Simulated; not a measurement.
TiO$_{2}$:
Space group C2/m (No. 12); a = 12.1884 Å, b = 3.7330 Å, c = 6.5605 Å, α = 90.00°, β = 107.01°, γ = 90.00°

```
atom  site  symmetry       x       y       z
----  ----  --------  ------  ------  ------
Ti      4i         m  0.1945  0.0000  0.2827
Ti      4i         m  0.1006  0.0000  0.7096
O       4i         m  0.0583  0.0000  0.3705
O       4i         m  0.3615  0.0000  0.2942
O       4i         m  0.1330  0.0000  0.0037
O       4i         m  0.2640  0.0000  0.6530
```
(The calculation used a cell of 12 atoms; values per cell refer to that cell.)

Relaxed at zero pressure with the unnamed program at the r²SCAN level (PAW).

### Question
The volume is lowered by 3 % and shape and atoms relax at that volume. What pressure results, and how do the axes share the change?

### Answer
6.4 GPa; a -1.0 %, b -0.9 %, c -1.0 %; the energy rises by 7 meV/atom.

### Question
The gap sampled on the k-mesh is 3.22 eV before. And after?

### Answer
3.32 eV.

### Question
Give the new structure.

### Answer

Space group C2/m (No. 12); a = 12.062 Å, b = 3.699 Å, c = 6.494 Å, α = 90.00°, β = 107.13°, γ = 90.00°

| atom | site | symmetry | x | y | z |
|---|---|---|---|---|---|
| Ti | 4i | m | 0.1941 | 0.0000 | 0.2833 |
| Ti | 4i | m | 0.1009 | 0.0000 | 0.7095 |
| O | 4i | m | 0.0587 | 0.0000 | 0.3720 |
| O | 4i | m | 0.3616 | 0.0000 | 0.2929 |
| O | 4i | m | 0.1301 | 0.0000 | 0.0034 |
| O | 4i | m | 0.2647 | 0.0000 | 0.6525 |

The phase is kept; no other phase was compared at this pressure.

The first step of the workflow began from a Materials Project structure. This is TiO$_{2}$(B), the known bronze-type polymorph. It is not the phase usual at ambient conditions (space group No. 61, 136, 141). The r²SCAN relaxation kept the symmetry of its start; whether a distortion lowers the energy is not shown. No spin polarisation was allowed.

Potentials: the later of the program's two PAW sets.
